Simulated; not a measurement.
Molecular dynamics on a 1×1×1 supercell (8 atoms) of AuBr (I4_1/amd), relaxed with r2SCAN+rVV10. Forces come from PBE: constant energy and volume (NVE), velocities drawn at 1700 K, steps of 2 fs. Computed, non-magnetic; the trajectory is short and the cell small, so nothing here is a converged average.

```yaml
crystal:
  lattice:
    - [-3.4729618862, 3.4729618862, 4.5736245564]
    - [3.4729618862, -3.4729618862, 4.5736245564]
    - [3.4729618862, 3.4729618862, -4.5736245564]
  atoms:
    - { symbol: Au, position: [0.875, 0.125, 0.75] }
    - { symbol: Au, position: [0.875, 0.625, 0.75] }
    - { symbol: Au, position: [0.375, 0.125, 0.25] }
    - { symbol: Au, position: [0.875, 0.125, 0.25] }
    - { symbol: Br, position: [0.3097393112, 0.3097393112, 0.0] }
    - { symbol: Br, position: [0.0597393112, 0.5597393112, 0.5] }
    - { symbol: Br, position: [0.4402606888, 0.9402606888, 0.5] }
    - { symbol: Br, position: [0.6902606888, 0.6902606888, 0.0] }
kpoints:
  mp_grid: { grid: [4, 4, 4] }
hamiltonian:
  xc: pbe
scf:
  occupations: { method: fermi_dirac, width: 0.146 }
md:
  ensemble: nve
  temperature: 1700
  timestep: 2.0
  n_steps: 40
  initial_velocities: maxwell_boltzmann
  seed: 40
```

Command: `dft run input.yaml --threads 4 --pin off --max-ram 4608MiB --backend cpu --events-out ev --progress --plain --runs-dir out`.

Task: What wall time did it need on 4 threads of Arm Neoverse N1 (shared host), load about 0.9 per core, and what peak of host memory did it reach?

Result: About 7.2 min, with a peak of 1.1 GiB.

| step | t (fs) | T (K) | free energy F from step 0 (meV/atom) | kinetic energy (meV/atom) | largest force (eV/Å) |
| --- | --- | --- | --- | --- | --- |
| 0 | 0 | 1700 | 0.0 | 192.3 | 0.15 |
| 1 | 2 | 1698 | 0.2 | 192.1 | 0.19 |
| 2 | 4 | 1692 | 0.9 | 191.3 | 0.29 |
| 3 | 6 | 1681 | 2.2 | 190.1 | 0.42 |
| 4 | 8 | 1666 | 3.8 | 188.4 | 0.55 |
| 5 | 10 | 1648 | 5.9 | 186.4 | 0.67 |
| 6 | 12 | 1627 | 8.3 | 184.0 | 0.78 |
| 7 | 14 | 1603 | 11.0 | 181.3 | 0.88 |
| 8 | 16 | 1578 | 13.9 | 178.5 | 0.98 |
| 9 | 18 | 1551 | 16.9 | 175.4 | 1.06 |
| 10 | 20 | 1523 | 20.0 | 172.3 | 1.14 |
| 11 | 22 | 1495 | 23.2 | 169.1 | 1.20 |
| 12 | 24 | 1467 | 26.4 | 165.9 | 1.26 |
| 13 | 26 | 1439 | 29.5 | 162.8 | 1.30 |
| 14 | 28 | 1413 | 32.6 | 159.8 | 1.34 |
| 15 | 30 | 1387 | 35.5 | 156.8 | 1.36 |
| 16 | 32 | 1362 | 38.3 | 154.1 | 1.38 |
| 17 | 34 | 1339 | 40.9 | 151.4 | 1.38 |
| 18 | 36 | 1317 | 43.3 | 149.0 | 1.38 |
| 19 | 38 | 1297 | 45.6 | 146.7 | 1.36 |
| 20 | 40 | 1278 | 47.7 | 144.6 | 1.34 |
| 21 | 42 | 1261 | 49.7 | 142.6 | 1.31 |
| 22 | 44 | 1245 | 51.5 | 140.9 | 1.28 |
| 23 | 46 | 1231 | 53.1 | 139.2 | 1.24 |
| 24 | 48 | 1217 | 54.7 | 137.7 | 1.24 |
| 25 | 50 | 1204 | 56.1 | 136.2 | 1.23 |
| 26 | 52 | 1192 | 57.5 | 134.9 | 1.23 |
| 27 | 54 | 1181 | 58.8 | 133.6 | 1.22 |
| 28 | 56 | 1170 | 60.0 | 132.3 | 1.21 |
| 29 | 58 | 1159 | 61.3 | 131.1 | 1.19 |
| 30 | 60 | 1148 | 62.5 | 129.8 | 1.17 |
| 31 | 62 | 1137 | 63.7 | 128.6 | 1.16 |
| 32 | 64 | 1125 | 65.0 | 127.3 | 1.13 |
| 33 | 66 | 1113 | 66.4 | 125.9 | 1.11 |
| 34 | 68 | 1101 | 67.8 | 124.5 | 1.08 |
| 35 | 70 | 1088 | 69.3 | 123.0 | 1.05 |
| 36 | 72 | 1073 | 70.9 | 121.4 | 1.02 |
| 37 | 74 | 1058 | 72.6 | 119.7 | 1.02 |
| 38 | 76 | 1042 | 74.4 | 117.9 | 1.04 |
| 39 | 78 | 1025 | 76.4 | 115.9 | 1.05 |
| 40 | 80 | 1006 | 78.5 | 113.8 | 1.07 |

The temperature goes from 1700 K to 1006 K in 80 fs. The atoms start on their lattice sites with kinetic energy alone, so much of it first passes into potential energy. The conserved energy stays within 0.05 meV an atom. 

Positions (Å) and forces (eV/Å) at step 40:
```
Au  -0.130   4.985   1.234    -0.203   0.264  -0.331
Au   2.073   3.683   3.799    -0.472  -0.517  -0.547
Au   0.032   1.700   1.034    -0.152   0.125   0.487
Au  -1.577   3.580   3.212    -0.299  -0.283   0.280
Br  -0.630   0.030   2.733     0.998  -0.279  -0.261
Br   3.455  -0.091   0.559    -0.154   0.203  -0.523
Br   3.245  -0.101   3.842    -0.035   0.553   0.643
Br  -0.106   0.023   6.263     0.317  -0.066   0.252
```
